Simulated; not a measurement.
# Li2ZrN2: computed property card

Li2ZrN2:
```yaml
crystal:
  lattice:
    - [3.27890, 0.00000, 0.00000]
    - [-1.63945, 2.83961, 0.00000]
    - [0.00000, 0.00000, 5.42790]
  atoms:
    - { symbol: Li, position: [0.66667, 0.33333, 0.38420] }
    - { symbol: Li, position: [0.33333, 0.66667, 0.61580] }
    - { symbol: Zr, position: [0.00000, 0.00000, 0.00000] }
    - { symbol: N, position: [0.66667, 0.33333, 0.77698] }
    - { symbol: N, position: [0.33333, 0.66667, 0.22302] }
```

Space group P-3m1 (No. 164); conventional cell a = b = 3.2789 Å, c = 5.4279 Å, α = β = 90.00°, γ = 120.00°.

Method: r²SCAN in a plane-wave PAW code. The cell and atoms are relaxed at this level. Other levels are named where they apply.

### Cell and energy

- Volume per atom: 10.11 Å³
- Density: 4.37 g/cm³
- Formation energy from the elements (no fitted shifts): -1.31 eV/atom

### Electronic structure

- Band gap = 2.12 eV (indirect)
- Valence-band maximum = at Γ
- Conduction-band minimum = at L (3 equivalent valleys)
- Smallest direct gap on the standard path = 2.80 eV
- Electron effective mass = 0.34, 1.5, 3.6 mₑ (principal values)
- Electron effective mass with spin–orbit coupling = 0.34, 1.5, 3.6 mₑ (principal values)
- Hole effective mass, band 1 of 2 at the edge = 0.64 along x, 2.5 along z (mₑ)
- Hole effective mass, band 2 of 2 at the edge = 0.26 along x, 2.5 along z (mₑ)
- Hole effective mass with spin–orbit coupling = 0.37, 0.37, 2.5 mₑ (principal values)
- HSE06 gap on the r²SCAN cell = 2.77 eV
- Gap with spin–orbit coupling = 2.11 eV

### Mechanics

Bulk modulus (Birch–Murnaghan fit): 132 GPa
Pressure derivative B′: 6.3

### Charges

* **Bader charges**: Li +0.85, Zr +2.30, N -2.00 e

The first step of the workflow began from a Materials Project structure, measured or hypothetical; the Crystallography Open Database copy checked does not list it. Whether it is the stable phase at ambient conditions was not checked. Symmetry was held in the r²SCAN relaxation; whether a distortion lowers the energy is not shown. The run is not spin-polarised. The references are the lowest solids computed at this level, not always the standard phases (solids in place of the gases). Spin–orbit coupling is left out wherever it is not named.

Potentials: the later of the program's two PAW sets.
